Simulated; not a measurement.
A run. Input:

Input:
```yaml
crystal:
  lattice:
    - [3.2321428994, 0.0, 0.0]
    - [-1.6160714497, 2.7991178596, 0.0]
    - [0.0, 0.0, 37.0]
  periodic: [true, true, false]
  atoms:
    - { symbol: Cl, position: [0.3333333333, 0.6666666667, 0.4271157675] }
    - { symbol: W, position: [0.6666666667, 0.3333333333, 0.4754612496] }
    - { symbol: C, position: [0.0, 0.0, 0.5] }
    - { symbol: W, position: [0.3333333333, 0.6666666667, 0.5245387504] }
    - { symbol: Cl, position: [0.6666666667, 0.3333333333, 0.5728842325] }
kpoints:
  mp_grid: { grid: [12, 12, 1] }
hamiltonian:
  xc: r2scan
  dispersion: d4
  pseudopotentials: { kind: paw }
scf:
  occupations: { method: gaussian, width: 0.005 }
relax:
  f_tol: 0.005
  max_steps: 150
output:
  eigenvalues: true
  stress: true
  write_potential: true
  volumetric_format: []
```

Output (shortened):

```
WARN output.stress: scf.convergence.dr2_threshold = 2.5e-8 eV (the default of a walk held to its f_tol) is looser than the 5e-10 eV advised for a printed …
Pseudopotential: Cl, paw, valence charge 7
Pseudopotential: W, paw, valence charge 14
Pseudopotential: C, paw, valence charge 4
Functional definition: r2SCAN
Crystal: 5 atoms, lattice volume = 334.745 Å³
Basis set: ecut = 500 eV, 8433 PW (Γ), exchange–correlation on 96×96×1080 points (64 copies of the dense FFT grid, shifted against one another)
Bands: 28, of which v1, the nominal top of the filled ones, is band 23 counted from 1 (22 counted from 0)
Symmetry: 12 space group operations
Space group: P-3m1 (ITA 164), of the structure as read, at distance tolerance 6.9e-5 Å
k-points: 19 of 144
SCF 1 converged in 9 iterations: F = -23214.907637 eV  dr2 = 7.03e-8
relax step   1: F+E_penalty+E_count = -23214.90763663 eV  Δ(F+E_penalty+E_count) = +0.000e0 eV  max|allowed force component| = 1.147e0 eV/Å  Δτ_max = 0.0000 Å  (9 SCF iters, dr2 threshold 6.25e-7 eV, accepted)
Crystal: 5 atoms, lattice volume = 334.745 Å³
SCF 2 converged in 9 iterations: F = -23215.002209 eV  dr2 = 1.33e-6
relax step   2: F+E_penalty+E_count = -23215.00220897 eV  Δ(F+E_penalty+E_count) = -9.457e-2 eV  max|allowed force component| = 6.515e-1 eV/Å  Δτ_max = 0.1560 Å  (9 SCF iters, dr2 threshold 8.22e-5 eV, accepted)
Crystal: 5 atoms, lattice volume = 334.745 Å³
SCF 3 converged in 8 iterations: F = -23215.022748 eV  dr2 = 6.23e-6
relax step   3: F+E_penalty+E_count = -23215.02274801 eV  Δ(F+E_penalty+E_count) = -2.054e-2 eV  max|allowed force component| = 4.899e-2 eV/Å  Δτ_max = 0.0499 Å  (8 SCF iters, dr2 threshold 2.65e-5 eV, accepted)
Crystal: 5 atoms, lattice volume = 334.745 Å³
SCF 4 converged in 9 iterations: F = -23215.022920 eV  dr2 = 1.17e-8
relax step   4: F+E_penalty+E_count = -23215.02291970 eV  Δ(F+E_penalty+E_count) = -1.717e-4 eV  max|allowed force component| = 6.398e-2 eV/Å  Δτ_max = 0.0022 Å  (9 SCF iters, dr2 threshold 1.50e-7 eV, accepted)
Crystal: 5 atoms, lattice volume = 334.745 Å³
SCF 5 converged in 8 iterations: F = -23215.022493 eV  dr2 = 6.94e-8
relax step   5: F+E_penalty+E_count = -23215.02249282 eV  Δ(F+E_penalty+E_count) = +4.269e-4 eV  max|allowed force component| = 2.055e-1 eV/Å  Δτ_max = 0.0065 Å  (8 SCF iters, dr2 threshold 2.56e-7 eV, rejected (line search))
Crystal: 5 atoms, lattice volume = 334.745 Å³
SCF 6 converged in 8 iterations: F = -23215.023225 eV  dr2 = 1.47e-8
relax step   6: F+E_penalty+E_count = -23215.02322492 eV  Δ(F+E_penalty+E_count) = -3.052e-4 eV  max|allowed force component| = 3.350e-2 eV/Å  Δτ_max = 0.0032 Å  (8 SCF iters, accepted)
Crystal: 5 atoms, lattice volume = 334.745 Å³
SCF 7 converged in 7 iterations: F = -23215.023184 eV  dr2 = 4.57e-8
relax step   7: F+E_penalty+E_count = -23215.02318427 eV  Δ(F+E_penalty+E_count) = +4.065e-5 eV  max|allowed force component| = 4.874e-2 eV/Å  Δτ_max = 0.0036 Å  (7 SCF iters, dr2 threshold 3.08e-7 eV, rejected (line search))
Crystal: 5 atoms, lattice volume = 334.745 Å³
SCF 8 converged in 7 iterations: F = -23215.023260 eV  dr2 = 1.19e-8
relax step   8: F+E_penalty+E_count = -23215.02326000 eV  Δ(F+E_penalty+E_count) = -3.507e-5 eV  max|allowed force component| = 1.171e-2 eV/Å  Δτ_max = 0.0018 Å  (7 SCF iters, accepted)
Crystal: 5 atoms, lattice volume = 334.745 Å³
SCF 9 converged in 6 iterations: F = -23215.023263 eV  dr2 = 4.88e-9
relax step   9: F+E_penalty+E_count = -23215.02326323 eV  Δ(F+E_penalty+E_count) = -3.238e-6 eV  max|allowed force component| = 2.984e-4 eV/Å  Δτ_max = 0.0003 Å  (6 SCF iters, accepted)
Crystal: 5 atoms, lattice volume = 334.745 Å³
SCF 10 converged in 2 iterations: F = -23215.023263 eV  dr2 = 1.87e-9
WARN: The output density's exchange-correlation potential varies sharply where the density is thin …
SCF converged after 2 iterations
Free energy (F): -23215.023263 eV
Harris-Foulkes:  -23215.023263 eV  (|F-HF|=2.29e-10)
Internal energy: -23215.023146 eV  (E = F + TS)
E sigma→0 (E₀):  -23215.023204 eV
Entropy (-TS):   -0.000118 eV (-0.024 meV/atom)
Fermi energy:    -4.066604 eV
--- Per-component energies (eV) ---
  E_band       = -1217.874470
  E_kinetic    = 1326.556010
  E_local      = -154424.913937  (includes V_loc(G=0)·N_el)
  E_nonlocal   = 89.047482
  E_hartree    = 76435.417635
  E_xc         = -756.457686
  E_vxc        = -858.111361  (∫ρ·V_xc dr)
  E_paw        = -18621.687630  (= ΣΔE_a)
  E_vpaw       = -265.585485  (= ΣTr[D̂ρ^β])
  E_aug_tail   = -0.000021  (compensation charges beyond the density's cutoff)
  E_vtau       = 44.306434  (kinetic-family band-sum trace: ∫τ·v_τ [+ j·A + Jᵃ·Aᵃ] dr)
  E_ewald      = 72739.042371
  E_disp       = -0.553884  (pairwise vdW)
  E_core_change = -1.473485  (= ΣΔE_core)
  E_smearing   = -0.000118  (= −TS)
  E_closure    =  0.000000  (closes the sum)
  Σ components = -23215.023263   (vs F -23215.023263, Δ=0.00e0)
--- Forces (eV/Å), atoms counted from 1 ---
  atom   1  Cl     0.00000000     0.00000000     0.00017820
  atom   2  W      0.00000000     0.00000000    -0.00027377
  atom   3  C      0.00000000     0.00000000     0.00000000
  atom   4  W      0.00000000     0.00000000     0.00027377
  atom   5  Cl     0.00000000     0.00000000    -0.00017820
  max |Σ_I F_I| component: 1.16e-18 eV/Å
--- 2D stress c σ (N/m, compression-positive) ---
       10.207071       0.000000       0.000000
        0.000000      10.207071       0.000000
        0.000000       0.000000       0.000000
  P = ½ c Tr σ = 10.2071 N/m
--- Band table (eV; the first three rows and the last of 19) ---
  k-point 0: bands = ["-81.1909", "-81.0525", "-45.3437", "-44.8446", "-44.8446", "-44.5781", "-44.5781", "-44.4677", "-23.1301", "-22.9679", "-19.1096", "-13.6345", "-11.8106", "-11.8106", "-10.7102", "-9.8524", "-8.4294", "-8.4294", "-7.7585", "-7.7585", …
  k-point 1: bands = ["-81.1877", "-81.0535", "-45.3404", "-44.8855", "-44.8583", "-44.5884", "-44.5750", "-44.4583", "-23.0590", "-22.9141", "-19.0416", "-13.4709", "-12.0819", "-11.7241", "-10.4168", "-9.8635", "-8.7937", "-8.4836", "-8.3884", "-8.1094", …
  k-point 2: bands = ["-81.1788", "-81.0567", "-45.3339", "-44.9845", "-44.8934", "-44.6141", "-44.5687", "-44.4444", "-22.8641", "-22.7628", "-18.8582", "-13.0772", "-12.3813", "-11.4996", "-10.0520", "-9.9466", "-9.5652", "-9.3287", "-8.7252", "-8.3733", …
  k-point 18: bands = ["-81.1038", "-81.1038", "-45.2608", "-45.2608", "-45.2374", "-44.6761", "-44.5150", "-44.5150", "-21.9133", "-21.9133", "-17.9593", "-12.0234", "-12.0234", "-11.4823", "-11.4354", "-10.7243", "-10.7243", "-10.3326", "-10.3326", …
--- Relaxed structure (9 steps of the walk, 7 accepted, 0 SCFs on fresh bases) ---
  F+E_penalty+E_count = -23215.02326323 eV   max|allowed force component| = 2.984e-4 eV/Å
  cell:  # Å, volume = 334.7445 Å³
    - [3.232142899433549, 0.0, 0.0]
    - [-1.6160714497167745, 2.7991178595709454, 0.0]
    - [0.0, 0.0, 37.0]
  atoms:
    - { symbol: Cl, position: [0.3333333333333333, 0.6666666666666666, 0.424060761321736] }
    - { symbol: W, position: [0.6666666666666666, 0.3333333333333333, 0.4741512067204257] }
    - { symbol: C, position: [0.0, 0.0, 0.49999999999999994] }
    - { symbol: W, position: [0.3333333333333333, 0.6666666666666666, 0.5258487932795742] }
    - { symbol: Cl, position: [0.6666666666666666, 0.3333333333333333, 0.575939238678264] }
```

Cost: about 6 core-minutes (a rough figure) on shared cores.

This run is a variant of the relaxed cell: strain -4 % along x, -4 % along y, atoms relaxed.

The layer was typed in or built on a layer type; whether it exists free-standing was not checked. The strained cell keeps its size and symmetry.

Potentials: the later of the program's two PAW sets.

The program is a plane-wave DFT code.
